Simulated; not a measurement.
Given:

TaC:
```cif
data_C4Ta4
_chemical_formula_sum 'Ta4 C4'
_space_group_name_H-M_alt 'Fm-3m'
_space_group_IT_number 225
_space_group_name_Hall '-F 4 2 3'
_cell_length_a 4.46239
_cell_length_b 4.46239
_cell_length_c 4.46239
_cell_angle_alpha 90.000
_cell_angle_beta 90.000
_cell_angle_gamma 90.000
loop_
_atom_site_label
_atom_site_type_symbol
_atom_site_symmetry_multiplicity
_atom_site_Wyckoff_symbol
_atom_site_fract_x
_atom_site_fract_y
_atom_site_fract_z
_atom_site_occupancy
Ta1 Ta 4 a 0.00000 0.00000 0.00000 1
C1 C 4 b 0.50000 0.50000 0.50000 1
```
(The calculation used a cell of 2 atoms; values per cell refer to that cell.)

This is the r²SCAN-relaxed structure.

### Question
All from r²SCAN in a plane-wave PAW code, unless another level is named. Give the highest zone-centre frequency.

### Answer
540 cm⁻¹.

### Question
Next, the Debye temperature from the elastic constants?

### Answer
592 K.

The cell was relaxed with r²SCAN under the symmetry of its start. The run is not spin-polarised. As this level gives no gap, shear constants depend on the k-mesh and smearing (Fermi–Dirac, 0.1 eV here). As this level gives no gap, phonon frequencies hold no LO–TO term and depend on the k-mesh and smearing (Fermi–Dirac, 0.1 eV here). Spin–orbit coupling is left out wherever it is not named.

Potentials: the earlier of the program's two PAW sets. The files were generated under PBE; for other functionals the program regenerates the frozen cores, and for LDA and PBEsol the local potential too.
